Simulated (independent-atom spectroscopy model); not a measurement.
X-ray reflectivity of B₄C / Sn / AlAs / SrTiO₃

Model calculation of the specular X-ray reflectivity by Parratt recursion with Névot-Croce roughness and Henke factors; no beam divergence or background; θ is the grazing angle of incidence, not 2θ. Photon energy 8047.8 eV; layers from the top.

```tsv
layer	density (g/cm³)	thickness (nm)	roughness of its top (nm)
B₄C	2.35	7.15	0.53
Sn	6.22	13.9	0.77
AlAs	3.43	1.71	0.56
SrTiO₃	5.12	substrate	0.34
```

(θ (°), log₁₀ R): (0.090, -0.01), (0.130, -0.01), (0.170, -0.02), (0.210, -0.03), (0.250, -0.06), (0.290, -0.14), (0.330, -0.58), (0.370, -1.05), (0.410, -1.57), (0.450, -2.00), (0.490, -2.71), (0.530, -2.57), (0.570, -2.05), (0.610, -1.93), (0.650, -2.10), (0.690, -2.59), (0.730, -3.50), (0.770, -3.00), (0.810, -2.73), (0.850, -2.81), (0.890, -3.17), (0.930, -3.60), (0.970, -3.61), (1.010, -3.66), (1.050, -4.16), (1.090, -4.32), (1.130, -3.62), (1.170, -3.39), (1.210, -3.45), (1.250, -3.83), (1.290, -5.05), (1.330, -4.55), (1.370, -3.98), (1.410, -3.92), (1.450, -4.17), (1.490, -4.71), (1.530, -4.88), (1.570, -4.62), (1.610, -4.69), (1.650, -5.16)

The reflectivity stays below one half from 0.33° on. Away from its ends the grid shows 5 minima deeper than 0.02 in log₁₀ R, and log₁₀ R is -5.2 at 1.65°.
